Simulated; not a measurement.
**Question.** Each is relaxed and computed with DFT-PBE with PAW potentials. Which is the only metal?
A) SiC, wurtzite
B) SrCdSiS4, Ama2 (Pearson symbol oS28)
C) SiSe2, Ibam (Se on 8j, Si on 4a)
D) Si2Mo, I4/mcm (Si on 8h, Mo on 4a)

**Answer.** D, Si2Mo, I4/mcm (Si on 8h, Mo on 4a). Si2Mo: metal; SrCdSiS4: gap 2.70 eV (indirect); SiSe2: gap 2.21 eV (indirect); SiC: gap 2.31 eV (indirect). Constructed cells (a structure type filled with these elements, in neither database checked): Si2Mo, I4/mcm (Si on 8h, Mo on 4a). Not the usual ambient phase: Si2Mo, I4/mcm (Si on 8h, Mo on 4a). Relaxed far from the usual cell of the phase: SiSe2, Ibam (Se on 8j, Si on 4a). Standing as an ambient phase not checked: SrCdSiS4, Ama2 (Pearson symbol oS28). Weakly bound layers, chains or molecules computed without a dispersion correction, so cells and soft constants are ill determined: SiSe2, Ibam (Se on 8j, Si on 4a). All cells were relaxed under the symmetry of their starts (and spin orders); stability against distortions was not tested throughout. Rows with no word on spin ran without spin polarisation. Spin–orbit coupling is left out wherever it is not named.

Potentials: the later of the program's two PAW sets.
